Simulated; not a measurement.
Given:

GaN:
Space group Fm-3m (No. 225); a = 4.219 Å, b = 4.219 Å, c = 4.219 Å, α = 90.00°, β = 90.00°, γ = 90.00°

| atom | site | symmetry | x | y | z |
|---|---|---|---|---|---|
| Ga | 4a | m-3m | 0.0000 | 0.0000 | 0.0000 |
| N | 4b | m-3m | 0.5000 | 0.5000 | 0.5000 |
(The calculation used a cell of 2 atoms; values per cell refer to that cell.)

This is the PBEsol-relaxed structure.

All from the unnamed program at the PBEsol level (PAW), unless another level is named. Predict the gap with spin–orbit coupling.

0.54 eV.

What about the formation energy from the elements (no fitted shifts)?

-0.15 eV/atom.

Predict the hole effective mass.

0.28, 1.1, 4.3 mₑ (principal values).

This is a known high-pressure phase of the composition, computed here at zero pressure and temperature. The cell was relaxed with PBEsol under the symmetry of its start; whether a distortion lowers the energy is not shown. The references are the lowest solids computed at this level, not always the standard phases (solids in place of the gases). Scalar-relativistic: spin–orbit coupling is off unless named, which matters more the heavier the elements.

Potentials: the later of the program's two PAW sets.
